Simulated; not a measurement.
An input:

Input:
```yaml
crystal:
  lattice:
    - [-2.1502905323, 2.1502905323, 5.073386762]
    - [2.1502905323, -2.1502905323, 5.073386762]
    - [2.1502905323, 2.1502905323, -5.073386762]
  atoms:
    - { symbol: Ca, position: [0.0, 0.0, 0.0] }
    - { symbol: Ge, position: [0.3760078852, 0.3760078852, 0.0] }
    - { symbol: Ge, position: [0.6239921148, 0.6239921148, 0.0] }
    - { symbol: Pd, position: [0.75, 0.25, 0.5] }
    - { symbol: Pd, position: [0.25, 0.75, 0.5] }
kpoints:
  mp_grid: { grid: [13, 13, 13] }
hamiltonian:
  xc: r2scan
  pseudopotentials: { kind: paw }
scf:
  occupations: { method: gaussian, width: 0.05 }
relax:
  f_tol: 0.01
  max_steps: 60
  cell: { stress_tol: 0.015 }
output: { eigenvalues: true }
```

Question: How many symmetry operations and irreducible k-points will the run report?

Answer: 16 operations, 196 of 2197 k-points.

Question: With a cutoff of 500 eV, how many plane waves at Γ?

Answer: 2371.

It took about 6 core-minutes (a rough figure) on shared server cores.

Space group I4/mmm. The first step of the workflow began from a Materials Project structure, measured or hypothetical; the Crystallography Open Database copy checked does not list it. Its standing as an ambient phase is unchecked. The r²SCAN relaxation kept the symmetry of its start; its stability against distortions is not shown here. No spin polarisation was allowed.

Potentials: the later of the program's two PAW sets.

The program is a plane-wave DFT code.
